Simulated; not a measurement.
A plane-wave DFT run (scalar-relativistic PAW potentials unless the input names others): input and command.

```yaml
crystal:
  lattice:
    - [1.9670735764, 1.1356904589, 3.2134872825]
    - [-1.9670735764, 1.1356904589, 3.2134872825]
    - [0.0, -2.2713809177, 3.2134872825]
  atoms:
    - { symbol: "Y", position: [0.0, 0.0, 0.0] }
    - { symbol: "N", position: [0.7500585533, 0.7500585533, 0.7500585533], spin: 1.1 }
    - { symbol: "N", position: [0.2499414467, 0.2499414467, 0.2499414467], spin: 1.1 }
basis:
  ecutwfc: 420
kpoints:
  mp_grid: { grid: [12, 12, 12] }
hamiltonian:
  xc: pbe
  dispersion: d3bjatm
scf:
  occupations: { method: gaussian, width: 0.1 }
  n_extra_bands: 16
output:
  forces: true
  eigenvalues: true
  stress: true
magnetization:
  spin_polarized: true
```

```bash
dft run input.yaml --threads 1 --pin off --max-ram 2560MiB --backend cpu --events-out ev --progress --plain --runs-dir out
```

Abridged log:
```
scf.n_extra_bands = 16 over 11 filled bands (N_el = 21.0): the run solves 27 bands
Pseudopotentials: kind: paw
Pseudopotential: Y, paw, valence charge 11, recommended cutoff 420 eV (normal)
Pseudopotential: N, paw, valence charge 5, recommended cutoff 420 eV (normal)
Functional definition: PBE
Crystal: 3 atoms, lattice volume = 43.073 Å³
Basis set: ecut = 420 eV, 869 PW (Γ), exchange–correlation on 54×54×54 points (8 copies of the dense FFT grid, shifted against one another)
Bands: 27, of which v1, the nominal top of the filled ones, is band 11 counted from 1 (10 counted from 0)
Symmetry: 12 space group operations
Space group: R-3m (ITA 166), of the structure as read, at distance tolerance 3.5e-5 Å
Magnetic group: BNS 166.97 (UNI 1327), of the structure as read, at distance tolerance 3.5e-5 Å
k-points: 189 of 1728
Initial density: superposition of atomic densities (chi_scale 0.1, normalization cell, long waves kept (reshape's long-wave potential 0.00 eV rms))
Starting moments: Σ|m| = 2.2 μB on 2 of 3 sites
Initial wavefunctions: pseudopotential atomic-orbital guess
Functional: x = pbe(κ = 0.804, μ = 0.21951497), c = pbe(β = 0.06672455)
SCF iter   1: F=—  HF=-4615.390621 eV  |F-HF|=—  |Δ(HF+E_count)|=         —  Δρ=4.73e-2 (↑4.73e-2 ↓2.21e-2) dr2=1.21e0  dr2_m=2.89e-1  M=1.113 μB ∫|m|=1.114 μB  β_m=0.30  ethr=3.10e-3  ⟨swp⟩=5.0  Hψ=46457  notcnv=0  defer=945
Mixer restart at iter 1: flushing history
spin=Collinear: Kerker preconditioning applied to the charge; magnetization (m = ρ↑ − ρ↓) channel mixes plain (no charge-response kernel on spin).
SCF iter   2: F=—  HF=-4615.345693 eV  |F-HF|=—  |Δ(HF+E_count)|=   4.49e-2  Δρ=2.36e-2 (↑2.36e-2 ↓1.45e-2) dr2=4.38e-1  dr2_m=7.34e-2  M=1.277 μB ∫|m|=1.279 μB  β_m=0.47  ethr=3.10e-3  ⟨swp⟩=2.0  Hψ=15633  notcnv=0  defer=2753
SCF iter   3: F=—  HF=-4616.009904 eV  |F-HF|=—  |Δ(HF+E_count)|=   6.64e-1  Δρ=1.33e-2 (↑1.33e-2 ↓4.66e-3) dr2=1.54e-1  dr2_m=1.55e-2  M=1.629 μB ∫|m|=1.637 μB  β_m=0.73  ethr=2.09e-3  ⟨swp⟩=2.0  Hψ=12954  notcnv=0  defer=3291
SCF iter   4: F=—  HF=-4616.322931 eV  |F-HF|=—  |Δ(HF+E_count)|=   3.13e-1  Δρ=6.72e-3 (↑6.72e-3 ↓4.95e-3) dr2=2.00e-2  dr2_m=1.11e-2  M=2.058 μB ∫|m|=2.072 μB  β_m=0.87  ethr=7.34e-4  ⟨swp⟩=2.2  Hψ=15530  notcnv=0  defer=3291
SCF iter   5: F=—  HF=-4616.334365 eV  |F-HF|=—  |Δ(HF+E_count)|=   1.14e-2  Δρ=2.07e-3 (↑2.07e-3 ↓9.66e-4) dr2=1.56e-3  dr2_m=6.96e-4  M=2.302 μB ∫|m|=2.316 μB  β_m=0.93  ethr=9.54e-5  ⟨swp⟩=1.8  Hψ=13126  notcnv=0  defer=3291
SCF iter   6: F=—  HF=-4616.335068 eV  |F-HF|=—  |Δ(HF+E_count)|=   7.03e-4  Δρ=1.57e-3 (↑1.57e-3 ↓8.45e-4) dr2=4.78e-4  dr2_m=5.45e-4  M=2.332 μB ∫|m|=2.346 μB  β_m=0.92  ethr=7.41e-6  ⟨swp⟩=2.0  Hψ=12499  notcnv=0  defer=3291
SCF iter   7: F=—  HF=-4616.335013 eV  |F-HF|=—  |Δ(HF+E_count)|=   5.48e-5  Δρ=7.82e-4 (↑7.82e-4 ↓2.89e-4) dr2=2.13e-4  dr2_m=9.84e-5  M=2.320 μB ∫|m|=2.333 μB  β_m=0.96  ethr=2.27e-6  ⟨swp⟩=1.5  Hψ=11048  notcnv=0  defer=3291
SCF iter   8: F=—  HF=-4616.334995 eV  |F-HF|=—  |Δ(HF+E_count)|=   1.79e-5  Δρ=5.19e-5 (↑5.19e-5 ↓3.52e-5) dr2=4.67e-6  dr2_m=6.03e-8  M=2.316 μB ∫|m|=2.329 μB  β_m=0.98  ethr=1.01e-6  ⟨swp⟩=2.1  Hψ=11891  notcnv=0  defer=3291
SCF iter   9: F=—  HF=-4616.334935 eV  |F-HF|=—  |Δ(HF+E_count)|=   6.00e-5  Δρ=2.82e-5 (↑2.82e-5 ↓2.42e-5) dr2=5.82e-8  dr2_m=2.57e-7  M=2.316 μB ∫|m|=2.329 μB  β_m=0.99  ethr=2.23e-8  ⟨swp⟩=2.5  Hψ=13310  notcnv=0  defer=3291
SCF iter  10: F=—  HF=-4616.334935 eV  |F-HF|=—  |Δ(HF+E_count)|=   6.96e-9  Δρ=1.22e-5 (↑1.22e-5 ↓6.44e-6) dr2=1.82e-8  dr2_m=3.30e-8  M=2.316 μB ∫|m|=2.329 μB  β_m=0.99  ethr=2.77e-10  ⟨swp⟩=2.1  Hψ=13310  notcnv=0  defer=3291
SCF iter  11: F=-4616.334935 eV  HF=-4616.334935 eV  |F-HF|=6.58e-10  |Δ(HF+E_count)|=   7.16e-9  Δρ=1.76e-6 (↑1.76e-6 ↓5.14e-7) dr2=1.15e-9  dr2_m=4.14e-10  M=2.316 μB ∫|m|=2.329 μB  ethr=8.67e-11  ⟨swp⟩=6.5  Hψ=52842  notcnv=0
SCF 1 converged in 11 iterations: F = -4616.334935 eV  dr2 = 1.15e-9
SCF converged after 11 iterations
Magnetization: 2.3162 μB (11.6581 up, 9.3419 down)
Absolute magnetization: 2.3291 μB (∫|ρ↑−ρ↓|, with the PAW one-centre terms)
Spin contamination: 0.0143 ħ² per cell (⟨S²⟩ above its minimum at these occupations)
Per-site moments (μB) at R_I (Å): [(0.04695246, 0.99390116), (1.02585810, 0.99390116), (1.02585810, 0.99390116)]
Free energy (F): -4616.334935 eV
Harris-Foulkes:  -4616.334935 eV  (|F-HF|=6.58e-10)
Internal energy: -4616.320323 eV  (E = F + TS)
E sigma→0 (E₀):  -4616.327629 eV
Entropy (-TS):   -0.014612 eV (-4.871 meV/atom)
Fermi energy:    8.083153 eV
  E_disp       = -0.623264  (pairwise vdW)
--- Forces (eV/Å), atoms counted from 1 ---
  atom   1  Y      0.00000000     0.00000000     0.00000000
  atom   2  N      0.00000000     0.00000000    -0.00013142
  atom   3  N      0.00000000     0.00000000     0.00013142
--- Stress (GPa, compression-positive) ---
       -2.263703       0.000000       0.000000
        0.000000      -2.263703       0.000000
        0.000000       0.000000      -2.275720
  P = ⅓ Tr σ = -2.2677 GPa (-22.677 kbar)
```

Apart from outputs and the relaxation, which only the reference makes, the input differs from a reference run on usual settings in scf.n_extra_bands: not typed → 16; hamiltonian.dispersion: not typed → "d3bjatm". The reference, at the same geometry, ended its own course with pressure 0.01 GPa, largest force 0.000 eV/Å, no gap on the mesh. This run converged in 11 SCF iterations with an energy at zero smearing 208 meV/atom below the reference's (the Hamiltonian itself differs), pressure -2.27 GPa, largest force 0.000 eV/Å, no gap on the mesh.

The run took 24 s on 1 thread of Intel(R) Xeon(R) Platinum 8259CL CPU @ 2.50GHz (Skylake/Cascade Lake), on a shared host, peak memory 0.65 GiB.